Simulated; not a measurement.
SiB₂Mo₂, first-principles data

SiB2Mo2:
```
CELL_PARAMETERS angstrom
      1.53099    -5.59123     0.00000
      1.53099     5.59123     0.00000
      0.00000     0.00000     3.14114
ATOMIC_POSITIONS crystal
  Si 0.00000 0.00000 0.00000
  Mo 0.36338 0.63662 0.50000
  Mo 0.63662 0.36338 0.50000
  B  0.20762 0.79238 0.00000
  B  0.79238 0.20762 0.00000
```

Space group Cmmm (No. 65); conventional cell a = 3.062 Å, b = 11.182 Å, c = 3.141 Å, α = β = γ = 90.00°.

Method: the unnamed program at the PBE level (PAW). The cell and atoms are relaxed at this level. Other levels are named where they apply.

**Cell and energy**

```yaml
volume_per_atom: 10.76 Å³
density: 7.46 g/cm³
Formation energy from the elements (no fitted shifts): -0.35 eV/atom
```

**Electronic structure**

```yaml
electronic_character: metallic (no gap)
Density of states at the Fermi level: 0.28 states/eV per atom (mean over ±0.08 eV)
```

The start of the workflow was typed in or built on a structure type; neither database checked (COD, Materials Project) lists it. Its standing as an ambient phase is unchecked. The cell was relaxed with PBE under the symmetry of its start; whether a distortion lowers the energy is not shown. No spin polarisation was allowed. The references are the lowest solids computed at this level, not always the standard phases. Spin–orbit coupling is left out wherever it is not named.

Potentials: the earlier of the program's two PAW sets.
